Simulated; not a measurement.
The relaxed structure here is a generated cell of Y2Si: the first start was made by placing the elements on the sites of a structure type, and the end was not matched to a known phase here, so it may be hypothetical.

One stationary structure of Y2Si. These are r2SCAN (plane waves to 500 eV, PAW, scalar-relativistic) values and carry that method's errors.

```cif
data_SiY2
_chemical_formula_sum 'Si1 Y2'
_space_group_name_H-M_alt 'P 1'
_space_group_IT_number 1
_cell_length_a 4.99420
_cell_length_b 4.99420
_cell_length_c 3.10109
_cell_angle_alpha 90.000
_cell_angle_beta 90.000
_cell_angle_gamma 120.000
loop_
_space_group_symop_operation_xyz
  'x, y, z'
loop_
_atom_site_label
_atom_site_type_symbol
_atom_site_fract_x
_atom_site_fract_y
_atom_site_fract_z
_atom_site_occupancy
Si1 Si 0.00000 0.00000 0.50000 1
Y1 Y 0.33333 0.66667 0.00000 1
Y2 Y 0.66667 0.33333 0.00000 1
```

Q: Find the space group and the Wyckoff positions (tolerance 0.01 Å).

A: Space group P6/mmm (No. 191); a = b = 4.9942 Å, c = 3.1011 Å, α = β = 90.00°, γ = 120.00°

```
atom  site  symmetry       x       y       z
----  ----  --------  ------  ------  ------
Si      1b     6/mmm  0.0000  0.0000  0.5000
Y       2c      -6m2  0.3333  0.6667  0.0000
```

Q: Give the shortest distances between elements (the closest pairs, up to four, under 3.6 Å).

A: Y–Y 2.88 Å; Si–Si 3.10 Å; Si–Y 3.27 Å.

```yaml
volume_per_atom: 22.33 Å³
band_gap: no gap (metallic)
Density of states at the Fermi level: about 1.1 states/eV/atom (0.05 eV Fermi–Dirac broadening, 11×11×15 k-mesh)
```

No spin polarisation in the result.

The run could not lose the symmetry of its start: the end is stationary, and may be a saddle point rather than a minimum.
